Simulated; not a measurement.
Task: PI2 in space group P-1 (No. 2; P on 2i, I on 2i, I on 2i) is relaxed with the unnamed program at the LDA level (PAW). What lattice parameters of the conventional cell result?

Result: a = 4.208 Å, b = 6.797 Å, c = 7.122 Å, α = 80.8°, β = 75.1°, γ = 81.5°.

Task: Give the free coordinates with the occupied sites.

Result: In one choice of origin and axes:

| atom | site | symmetry | x | y | z |
|---|---|---|---|---|---|
| P | 2i | 1 | 0.3815 | 0.8589 | 0.0385 |
| I | 2i | 1 | 0.4291 | 0.2287 | 0.6525 |
| I | 2i | 1 | 0.1746 | 0.3178 | 0.1994 |

Task: Is it a metal or does it have a gap at this level?

Result: A gap of 1.32 eV, indirect.

The workflow started from an entry of the Crystallography Open Database (COD, 120 K). Its standing as an ambient phase is unchecked. The cell was relaxed with LDA under the symmetry of its start; its stability against distortions is not shown here. A crystal of weakly bound molecules computed without a dispersion correction: the cell and the soft elastic constants depend strongly on that. Spin–orbit coupling is left out wherever it is not named.

Potentials: the later of the program's two PAW sets.
